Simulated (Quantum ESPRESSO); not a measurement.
**Quadrupole interaction in LiBH₄**

```yaml
crystal:
  lattice:
    - [4.18000, 0.00000, 0.00000]
    - [-2.09000, 3.61999, 0.00000]
    - [0.00000, 0.00000, 6.70992]
  atoms:
    - { symbol: Li, position: [0.33333, 0.66667, 0.00588] }
    - { symbol: Li, position: [0.66667, 0.33333, 0.50588] }
    - { symbol: B, position: [0.33333, 0.66667, 0.55779] }
    - { symbol: B, position: [0.66667, 0.33333, 0.05779] }
    - { symbol: H, position: [0.33333, 0.66667, 0.37631] }
    - { symbol: H, position: [0.66667, 0.33333, 0.87631] }
    - { symbol: H, position: [0.17467, 0.34935, 0.61833] }
    - { symbol: H, position: [0.82533, 0.17467, 0.11833] }
    - { symbol: H, position: [0.65065, 0.82533, 0.61833] }
    - { symbol: H, position: [0.82533, 0.65065, 0.11833] }
    - { symbol: H, position: [0.17467, 0.82533, 0.61833] }
    - { symbol: H, position: [0.34935, 0.17467, 0.11833] }
```
Geometry: a computed entry of the Materials Project; it was not checked against measured cells. It is LiBH4 in P6₃mc; whether this form has been observed was not checked. Stability against distortions was not tested. Forces on the atoms reach 0.11 eV/Å at this level.

Computed: field gradients by the PAW reconstruction of the field gradient on a scalar-relativistic PBE ground state (a modified build of Quantum ESPRESSO, JTH datasets), 30 Ha, k-mesh 6×6×4 through Γ.

| site | site symmetry | Vzz (a.u.) | η_Q | ∣C_Q∣ (MHz) |
|---|---|---|---|---|
| Li (atoms 1, 2) | 3m | under 0.02 | – | under 0.19 (⁷Li) |
| B (atoms 3, 4) | 3m | under 0.02 | – | under 0.19 (¹¹B) |
| H1 (atoms 5, 6) | 3m | 0.192 | 0.00 | 0.13 (²H) |
| H2 (atoms 7, 8, 9, 10, 11, 12) | m | 0.179 | 0.08 | 0.12 (²H) |

Quadrupole moments taken as inputs (sizes, barn, from the tables of PySCF and pymatgen): ⁷Li 0.0401, ¹¹B 0.0406, ²H 0.00286.

Convention: |Vzz| is the largest principal value, η_Q = (Vxx − Vyy)/Vzz, |C_Q| = |eQVzz/h|. Cores are frozen. Against all-electron runs on small test molecules, this scheme's |Vzz| missed by −3 to +1 % on H.
